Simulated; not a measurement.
Crystals of one structure type (zinc blende) and one family of elements, relaxed and computed with LDA (plane waves, PAW).

```
crystal  V (Å³/atom)  K_Hill (GPa)
-------  -----------  ------------
BN              5.73           401
GaN            11.05           202
BP             11.32           176
AlP            20.06          90.0
GaAs           21.98             ?
AlAs           22.29          75.5
InP            24.72          71.3
```

Fit a straight line to ln K against ln V and predict the withheld value.

Least squares on the 6 shown rows: ln K = -1.21 × ln V + (8.131), with a scatter of 4.4 %. For GaAs this gives 80.8. The run itself gave 74.5, a miss of 8.5 % of that.

All cells were relaxed under the symmetry of their starts (and spin orders); stability against distortions was not tested throughout. Spin–orbit coupling is left out wherever it is not named.

Potentials: the earlier of the program's two PAW sets. The files were generated under PBE; for other functionals the program regenerates the frozen cores, and for LDA and PBEsol the local potential too.
